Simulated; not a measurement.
With PBEsol in a plane-wave PAW code, AlN in the hexagonal phase (P6_3mc; Al on 2a, Al on 2b, N on 2a, N on 2b) relaxes to a = 3.103 Å, c = 10.049 Å. Al on 2a has 4 nearest neighbours from 1.89 Å (tetrahedral); Al on 2b has 4 nearest neighbours from 1.89 Å (tetrahedral); N on 2a has 4 nearest neighbours from 1.90 Å (tetrahedral); N on 2b has 4 nearest neighbours from 1.89 Å (tetrahedral). Its formation energy from the elements is -1451 meV/atom, with no fitted shifts.

The Kohn–Sham gap is 3.90 eV (indirect). The valence maximum lies at Γ and the conduction minimum at M (3 equivalent valleys). HSE06 on the same cell gives 5.29 eV. Electrons at the band edge weigh 0.39, 0.42, 0.51 mₑ (principal values).

An equation-of-state fit gives a bulk modulus of 200 GPa. The relaxed-ion elastic constants in GPa are C11 = 376, C12 = 142, C13 = 92.1, C33 = 402, C44 = 106. The elastic constants imply a Debye temperature near 916 K. Perturbation theory gives ε∞ = 4.58 (xx = yy), 4.71 (zz). Born charges are Al +2.54 to +2.59, N -2.56 e.

The cell is a constructed one: a structure type filled with these elements. Its sites differ from those of the usual phase in this space group: another stacking or structure type. The cell was relaxed with PBEsol under the symmetry of its start; its stability against distortions is not shown here. The references are the lowest solids computed at this level, not always the standard phases (solids in place of the gases).

Potentials: the later of the program's two PAW sets.
